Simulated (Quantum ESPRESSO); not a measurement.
```xyz
6
Lattice="3.8377 0.0000 0.0000 0.0000 3.8377 0.0000 0.0000 0.0000 6.9795" Properties=species:S:1:pos:R:3 pbc="T T T"
Ca     0.0000     1.9189     5.6239
Ca     1.9189     0.0000     1.3556
Cl     1.9189     0.0000     4.5024
Cl     0.0000     1.9189     2.4771
F      1.9189     1.9189     0.0000
F      0.0000     0.0000     0.0000
```
The cell was made here from a computed Materials Project entry: strained by +2 % along the unique axis and by -1 % across it, atoms relaxed (PBE without dispersion, pw.x of a modified build of Quantum ESPRESSO, symmetry kept). The parent is CaClF in P4/nmm; whether this form has been observed was not checked. Stability against distortions was not tested.

A lattice sum over point charges, one formal value an element (Ca +2, Cl -1, F -1), with no Sternheimer factor, costs far less than a self-consistent run. Taken along the main axis of each site's self-consistent tensor, it gives:

```
site             V along that axis, point charges (a.u.)
---------------  ---------------------------------------
Ca (atoms 1, 2)                                   -0.002
Cl (atoms 3, 4)                                   -0.008
F (atoms 5, 6)                                     0.008
```

Question: How do the values of a PBE PAW density (pw.x of Quantum ESPRESSO, JTH datasets) with the all-electron reconstruction of Petrilli and co-workers compare?

Answer: 
```json
[
 {"site": "Ca", "Vzz, PAW (a.u.)": "0.070", "PAW over point charges": "–"},
 {"site": "Cl", "Vzz, PAW (a.u.)": "-0.235", "PAW over point charges": "31"},
 {"site": "F", "Vzz, PAW (a.u.)": "0.114", "PAW over point charges": "14"}
]
```
  Cores are frozen. Against all-electron runs on small test molecules, this scheme's |Vzz| missed by −3 to −9 % on Cl, −6 to +4 % (−29 % in KF) on F. Ca had no test against all-electron runs.
